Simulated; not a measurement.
A run. Input:

Input:
```yaml
crystal:
  lattice:
    - [5.411862664, 1.9055953628, 0.0]
    - [-5.411862664, 1.9055953628, 0.0]
    - [-4.2962172689, 0.0, 7.143290136]
  atoms:
    - { symbol: W, position: [0.1332565678, 0.8667434322, 0.1736151667] }
    - { symbol: W, position: [0.8667434322, 0.1332565678, 0.8263848333] }
    - { symbol: Bi, position: [0.8387651679, 0.1612348321, 0.4463180687] }
    - { symbol: Bi, position: [0.1612348321, 0.8387651679, 0.5536819313] }
    - { symbol: Bi, position: [0.5953421049, 0.4046578951, 0.8833857058] }
    - { symbol: Bi, position: [0.4046578951, 0.5953421049, 0.1166142942] }
kpoints:
  mp_grid: { grid: [12, 12, 6] }
hamiltonian:
  xc: r2scan
  pseudopotentials: { paw: { folder: ./paw }, kind: paw }
scf:
  occupations: { method: gaussian, width: 0.1 }
relax:
  f_tol: 0.002
  max_steps: 60
  cell: { stress_tol: 0.008 }
output: { eigenvalues: true }
```

Output (shortened):

```
Pseudopotential: W, paw, valence charge 14
Pseudopotential: Bi, paw, valence charge 15
Functional definition: r2SCAN
Crystal: 6 atoms, lattice volume = 147.335 Å³
Basis set: ecut = 500 eV, 3739 PW (Γ), exchange–correlation on 180×180×256 points (64 copies of the dense FFT grid, shifted against one another)
Bands: 53, of which v1, the nominal top of the filled ones, is band 44 counted from 1 (43 counted from 0)
Symmetry: 4 space group operations
Space group: C2/m (ITA 12), of the structure as read, at distance tolerance 5.3e-5 Å
k-points: 242 of 864
iter 1 solved again at ethr=2.01e-3 eV; its pass at ethr=3.10e-3 eV (dr2=1.77e0 eV) is discarded
SCF iter   1: F=—  HF=-70445.721138 eV  |F-HF|=—  |Δ(HF+E_count)|=         —  Δρ=3.18e-2  dr2=1.77e0  dr2_τ=8.33e-2  ethr=2.01e-3  ⟨swp⟩=1.0  Hψ=62970  notcnv=0
preconditioner: auto → Kerker (q_TF=auto, 2.504 Å⁻¹)
SCF iter   2: F=—  HF=-70445.685531 eV  |F-HF|=—  |Δ(HF+E_count)|=   3.56e-2  Δρ=1.68e-2  dr2=4.56e-1  dr2_τ=4.33e-2  ethr=2.01e-3  ⟨swp⟩=2.1  Hψ=16551  notcnv=0  defer=1
SCF iter   3: F=—  HF=-70445.694553 eV  |F-HF|=—  |Δ(HF+E_count)|=   9.02e-3  Δρ=7.32e-3  dr2=1.09e-1  dr2_τ=5.91e-3  ethr=5.18e-4  ⟨swp⟩=2.1  Hψ=16226  notcnv=0  defer=308
SCF iter   4: F=—  HF=-70445.709300 eV  |F-HF|=—  |Δ(HF+E_count)|=   1.47e-2  Δρ=1.76e-3  dr2=1.35e-2  dr2_τ=3.97e-4  ethr=1.23e-4  ⟨swp⟩=2.0  Hψ=24627  notcnv=0  defer=372
SCF iter   5: F=—  HF=-70445.709439 eV  |F-HF|=—  |Δ(HF+E_count)|=   1.39e-4  Δρ=5.70e-4  dr2=9.49e-4  dr2_τ=4.97e-5  ethr=1.53e-5  ⟨swp⟩=2.0  Hψ=15783  notcnv=0  defer=372
SCF iter   6: F=—  HF=-70445.709427 eV  |F-HF|=—  |Δ(HF+E_count)|=   1.22e-5  Δρ=1.53e-4  dr2=8.17e-5  dr2_τ=4.22e-6  ethr=1.08e-6  ⟨swp⟩=2.0  Hψ=16273  notcnv=0  defer=372
SCF iter   7: F=—  HF=-70445.709533 eV  |F-HF|=—  |Δ(HF+E_count)|=   1.06e-4  Δρ=5.49e-5  dr2=1.31e-5  dr2_τ=3.02e-7  ethr=9.28e-8  ⟨swp⟩=2.0  Hψ=16081  notcnv=0  defer=374
SCF iter   8: F=—  HF=-70445.709534 eV  |F-HF|=—  |Δ(HF+E_count)|=   1.06e-6  Δρ=1.87e-5  dr2=8.89e-7  dr2_τ=3.59e-8  ethr=1.48e-8  ⟨swp⟩=2.0  Hψ=16039  notcnv=0  defer=374
SCF iter   9: F=-70445.709534 eV  HF=-70445.709534 eV  |F-HF|=4.35e-9  |Δ(HF+E_count)|=   5.61e-8  Δρ=5.30e-6  dr2=8.32e-8  dr2_τ=2.38e-9  ethr=1.14e-10  ⟨swp⟩=7.8  Hψ=62249  notcnv=0
SCF 1 converged in 9 iterations: F = -70445.709534 eV  dr2 = 8.32e-8
relax step   1: F+E_penalty+E_count = -70445.70953386 eV  Δ(F+E_penalty+E_count) = +0.000e0 eV  max|allowed force component| = 4.582e-3 eV/Å  Δτ_max = 0.0000 Å  P = -0.004 GPa  Ω = 147.335 Å³  (9 SCF iters, dr2 threshold 1.00e-7 eV, accepted)
Crystal: 6 atoms, lattice volume = 147.278 Å³
iter 1 solved again at ethr=4.06e-8 eV; its pass at ethr=3.10e-3 eV (dr2=3.57e-5 eV) is discarded
SCF iter   1: F=—  HF=-70445.708624 eV  |F-HF|=—  |Δ(HF+E_count)|=         —  Δρ=2.06e-4  dr2=4.00e-5  dr2_τ=1.07e-3  ethr=4.06e-8  ⟨swp⟩=3.0  Hψ=60912  notcnv=0
preconditioner: auto → Kerker (q_TF=auto, 2.504 Å⁻¹)
SCF iter   2: F=—  HF=-70445.709482 eV  |F-HF|=—  |Δ(HF+E_count)|=   8.57e-4  Δρ=1.18e-4  dr2=1.27e-5  dr2_τ=1.09e-6  ethr=4.06e-8  ⟨swp⟩=2.0  Hψ=23638  notcnv=0
SCF iter   3: F=—  HF=-70445.709473 eV  |F-HF|=—  |Δ(HF+E_count)|=   8.99e-6  Δρ=6.88e-5  dr2=4.61e-6  dr2_τ=1.91e-7  ethr=1.44e-8  ⟨swp⟩=1.0  Hψ=12829  notcnv=0
SCF iter   4: F=—  HF=-70445.709574 eV  |F-HF|=—  |Δ(HF+E_count)|=   1.02e-4  Δρ=1.34e-5  dr2=4.74e-7  dr2_τ=8.83e-8  ethr=5.24e-9  ⟨swp⟩=2.0  Hψ=23022  notcnv=0
SCF iter   5: F=—  HF=-70445.709574 eV  |F-HF|=—  |Δ(HF+E_count)|=   9.46e-8  Δρ=5.95e-6  dr2=1.33e-7  dr2_τ=5.66e-9  ethr=5.39e-10  ⟨swp⟩=2.0  Hψ=15670  notcnv=0
SCF iter   6: F=—  HF=-70445.709574 eV  |F-HF|=—  |Δ(HF+E_count)|=   2.46e-8  Δρ=2.08e-6  dr2=1.81e-8  dr2_τ=2.92e-10  ethr=1.51e-10  ⟨swp⟩=2.0  Hψ=16284  notcnv=0
SCF iter   7: F=-70445.709574 eV  HF=-70445.709574 eV  |F-HF|=9.02e-10  |Δ(HF+E_count)|=   1.57e-9  Δρ=7.75e-7  dr2=2.14e-9  dr2_τ=4.58e-11  ethr=7.25e-12  ⟨swp⟩=4.1  Hψ=39338  notcnv=0
SCF 2 converged in 7 iterations: F = -70445.709574 eV  dr2 = 2.14e-9
relax step   2: F+E_penalty+E_count = -70445.70957430 eV  Δ(F+E_penalty+E_count) = -4.043e-5 eV  max|allowed force component| = 5.800e-3 eV/Å  Δτ_max = 0.0029 Å  P = +0.003 GPa  Ω = 147.278 Å³  energy of the carried Pulay correction = +6.341e-6 eV  (7 SCF …
Crystal: 6 atoms, lattice volume = 147.313 Å³
iter 1 solved again at ethr=7.61e-9 eV; its pass at ethr=3.10e-3 eV (dr2=6.70e-6 eV) is discarded
SCF iter   1: F=—  HF=-70445.709447 eV  |F-HF|=—  |Δ(HF+E_count)|=         —  Δρ=7.73e-5  dr2=6.74e-6  dr2_τ=1.66e-4  ethr=7.61e-9  ⟨swp⟩=3.0  Hψ=57013  notcnv=0
preconditioner: auto → Kerker (q_TF=auto, 2.504 Å⁻¹)
SCF iter   2: F=—  HF=-70445.709587 eV  |F-HF|=—  |Δ(HF+E_count)|=   1.40e-4  Δρ=4.35e-5  dr2=1.91e-6  dr2_τ=1.04e-7  ethr=7.61e-9  ⟨swp⟩=2.2  Hψ=23661  notcnv=0
SCF iter   3: F=—  HF=-70445.709587 eV  |F-HF|=—  |Δ(HF+E_count)|=   4.28e-7  Δρ=2.43e-5  dr2=6.09e-7  dr2_τ=2.83e-8  ethr=2.17e-9  ⟨swp⟩=1.0  Hψ=12826  notcnv=0
SCF iter   4: F=—  HF=-70445.709588 eV  |F-HF|=—  |Δ(HF+E_count)|=   2.92e-7  Δρ=5.13e-6  dr2=6.15e-8  dr2_τ=1.05e-8  ethr=6.92e-10  ⟨swp⟩=2.4  Hψ=22968  notcnv=0
SCF iter   5: F=—  HF=-70445.709588 eV  |F-HF|=—  |Δ(HF+E_count)|=   1.35e-8  Δρ=2.00e-6  dr2=7.19e-9  dr2_τ=4.19e-10  ethr=6.99e-11  ⟨swp⟩=2.0  Hψ=16398  notcnv=0
SCF iter   6: F=-70445.709588 eV  HF=-70445.709588 eV  |F-HF|=1.02e-10  |Δ(HF+E_count)|=   3.55e-9  Δρ=5.34e-7  dr2=7.21e-10  dr2_τ=2.93e-11  ethr=2.39e-12  ⟨swp⟩=4.1  Hψ=39257  notcnv=0
SCF 3 converged in 6 iterations: F = -70445.709588 eV  dr2 = 7.21e-10
relax step   3: F+E_penalty+E_count = -70445.70958776 eV  Δ(F+E_penalty+E_count) = -1.346e-5 eV  max|allowed force component| = 1.938e-3 eV/Å  Δτ_max = 0.0015 Å  P = -0.006 GPa  Ω = 147.313 Å³  energy of the carried Pulay correction = +2.399e-6 eV  (6 SCF …
Crystal: 6 atoms, lattice volume = 147.313 Å³
iter 1 solved again at ethr=1.97e-8 eV; its pass at ethr=3.10e-3 eV (dr2=1.74e-5 eV) is discarded
SCF iter   1: F=—  HF=-70445.709484 eV  |F-HF|=—  |Δ(HF+E_count)|=         —  Δρ=1.34e-5  dr2=5.42e-9  dr2_τ=2.17e-9  ethr=1.97e-8  ⟨swp⟩=3.9  Hψ=87142  notcnv=0
preconditioner: auto → Kerker (q_TF=auto, 2.504 Å⁻¹)
SCF iter   2: F=—  HF=-70445.709585 eV  |F-HF|=—  |Δ(HF+E_count)|=   1.01e-4  Δρ=6.80e-6  dr2=1.65e-9  dr2_τ=1.43e-8  ethr=6.16e-12  ⟨swp⟩=2.8  Hψ=24619  notcnv=0
SCF iter   3: F=—  HF=-70445.709586 eV  |F-HF|=—  |Δ(HF+E_count)|=   7.91e-7  Δρ=2.53e-7  dr2=2.07e-10  dr2_τ=3.31e-11  ethr=1.87e-12  ⟨swp⟩=2.0  Hψ=16827  notcnv=0
SCF iter   4: F=—  HF=-70445.709586 eV  |F-HF|=—  |Δ(HF+E_count)|=    0.00e0  Δρ=1.55e-7  dr2=4.81e-11  dr2_τ=4.29e-12  ethr=1.00e-12  ⟨swp⟩=1.0  Hψ=12826  notcnv=0
SCF iter   5: F=—  HF=-70445.709586 eV  |F-HF|=—  |Δ(HF+E_count)|=  1.31e-10  Δρ=5.00e-8  dr2=4.85e-12  dr2_τ=2.29e-12  ethr=1.00e-12  ⟨swp⟩=1.0  Hψ=12826  notcnv=0
SCF iter   6: F=-70445.709586 eV  HF=-70445.709586 eV  |F-HF|=1.46e-11  |Δ(HF+E_count)|=    0.00e0  Δρ=2.12e-8  dr2=6.34e-13  dr2_τ=1.38e-13  ethr=1.00e-12  ⟨swp⟩=5.4  Hψ=49355  notcnv=0
SCF 4 converged in 6 iterations: F = -70445.709586 eV  dr2 = 6.34e-13
relax step   4: F+E_penalty+E_count = -70445.70958559 eV  Δ(F+E_penalty+E_count) = +2.171e-6 eV  max|allowed force component| = 1.938e-3 eV/Å  Δτ_max = 0.0000 Å  P = -0.006 GPa  Ω = 147.313 Å³  stress off target by 7.52e-3 GPa  SCF on the basis re-selected at …
basis re-selected at this cell: Δ(F+E_penalty+E_count) = +2.171e-6 eV, ΔP =  0.000 GPa vs the last step
the relaxation is at rest under the 4 symmetry operations that the run kept from its start: a minimum is not shown …
SCF converged after 6 iterations
Stability not checked: this state was not tested for a lower state beside it, because too few of the mixer's solves of this state at the end of the SCF gave a …
Free energy (F): -70445.709586 eV
Harris-Foulkes:  -70445.709586 eV  (|F-HF|=1.46e-11)
Internal energy: -70445.693229 eV  (E = F + TS)
E sigma→0 (E₀):  -70445.701407 eV
Entropy (-TS):   -0.016356 eV (-2.726 meV/atom)
Fermi energy:    14.990061 eV
--- Per-component energies (eV) ---
  E_band       = -572.981255
  E_kinetic    = 1866.269326
  E_local      = -6253.405223  (includes V_loc(G=0)·N_el)
  E_nonlocal   = 1587.330823
  E_hartree    = 2397.461122
  E_xc         = -1058.553873
  E_vxc        = -1065.119118  (∫ρ·V_xc dr)
  E_paw        = -59977.240816  (= ΣΔE_a)
  E_vpaw       = -1566.389769  (= ΣTr[D̂ρ^β])
  E_aug_tail   = 0.000688  (compensation charges beyond the density's cutoff)
  E_vtau       = 63.409768  (kinetic-family band-sum trace: ∫τ·v_τ [+ j·A + Jᵃ·Aᵃ] dr)
  E_ewald      = -9009.880416
  E_core_change = 2.325139  (= ΣΔE_core)
  E_smearing   = -0.016356  (= −TS)
  E_closure    = 0.000000  (closes the sum)
  Σ components = -70445.709586   (vs F -70445.709586, Δ=0.00e0)
  [band-id]    e_kinetic+e_local+e_nonlocal+2·e_hartree+e_vxc+e_vpaw+e_augmentation_tail+e_vtau = -572.981259   (vs E_band -572.981255, Δ=-4.13e-6)
--- Forces (eV/Å), atoms counted from 1 ---
  atom   1  W     -0.00008674     0.00000000     0.00193763
  atom   2  W      0.00008674     0.00000000    -0.00193763
  atom   3  Bi     0.00124516     0.00000000    -0.00014141
  atom   4  Bi    -0.00124516     0.00000000     0.00014141
  atom   5  Bi     0.00057962     0.00000000    -0.00083431
  atom   6  Bi    -0.00057962     0.00000000     0.00083431
  max |Σ_I F_I| component: 0.00e0 eV/Å
--- Stress (GPa, compression-positive) ---
       -0.004704       0.000000      -0.002551
        0.000000      -0.006787       0.000000
       -0.002551       0.000000      -0.005202
  P = ⅓ Tr σ = -0.0056 GPa (-0.056 kbar)
--- Band table (eV; the first three rows and the last of 242) ---
  k-point 0: bands = ["-61.1805", "-61.1600", "-24.9015", "-24.8078", "-24.7992", "-24.7702", "-24.7499", "-24.5542", "-8.8150", "-8.7748", "-8.7735", "-8.7005", "-8.6911", "-8.6910", "-8.6856", "-8.6673", "-8.6663", "-8.6591", "-8.6414", "-8.6386", …
  k-point 1: bands = ["-61.1805", "-61.1600", "-24.9014", "-24.8078", "-24.7992", "-24.7703", "-24.7498", "-24.5545", "-8.8155", "-8.7750", "-8.7730", "-8.7026", "-8.6927", "-8.6888", "-8.6818", "-8.6701", "-8.6647", "-8.6587", "-8.6466", "-8.6379", …
  k-point 2: bands = ["-61.1805", "-61.1600", "-24.9012", "-24.8078", "-24.7990", "-24.7703", "-24.7498", "-24.5549", "-8.8164", "-8.7752", "-8.7720", "-8.7055", "-8.6921", "-8.6872", "-8.6751", "-8.6739", "-8.6640", "-8.6598", "-8.6477", "-8.6347", …
  k-point 241: bands = ["-61.1805", "-61.1600", "-24.9020", "-24.8077", "-24.8005", "-24.7701", "-24.7497", "-24.5542", "-8.8696", "-8.8668", "-8.7499", "-8.7287", "-8.7111", "-8.7103", "-8.6805", "-8.6663", "-8.6607", "-8.6453", "-8.6403", "-8.6230", …
--- Relaxed structure (3 steps of the walk, 3 accepted, 1 SCFs on fresh bases) ---
  F+E_penalty+E_count = -70445.70958559 eV   max|allowed force component| = 1.938e-3 eV/Å   (the final SCF, on the basis selected at the relaxed cell)
  cell:  # Å, volume = 147.3134 Å³
    - [5.409959966124376, 1.9049769586595133, 0.0036384574572327585]
    - [-5.409959966124376, 1.9049769586595133, -0.0036384574572327585]
    - [-4.289904292600263, 0.0, 7.144193785847209]
  atoms:
    - { symbol: W, position: [0.13312856616320273, 0.866871433836797, 0.17351346072052537] }
    - { symbol: W, position: [0.8668714338367969, 0.13312856616320284, 0.8264865392794742] }
    - { symbol: Bi, position: [0.8386454043278395, 0.1613545956721602, 0.44610901518425033] }
    - { symbol: Bi, position: [0.16135459567215998, 0.8386454043278397, 0.5538909848157495] }
    - { symbol: Bi, position: [0.5953805030133191, 0.40461949698668054, 0.8832520703971309] }
    - { symbol: Bi, position: [0.4046194969866805, 0.5953805030133191, 0.11674792960286884] }
```

Cost: very roughly 23 core-minutes on shared cores.

The crystal is hypothetical: W and Bi were put on the sites of the NbAs₂ structure type, and neither database checked (COD, Materials Project) lists it. Symmetry was held in the r²SCAN relaxation; whether a distortion lowers the energy is not shown. No spin polarisation was allowed. Its formation energy is positive at this level, so it is unstable against separation into the elements there. Spin–orbit coupling is left out wherever it is not named.

Potentials: the earlier of the program's two PAW sets. The files were generated under PBE; for other functionals the program regenerates the frozen cores, and for LDA and PBEsol the local potential too.

The program is a plane-wave DFT code.
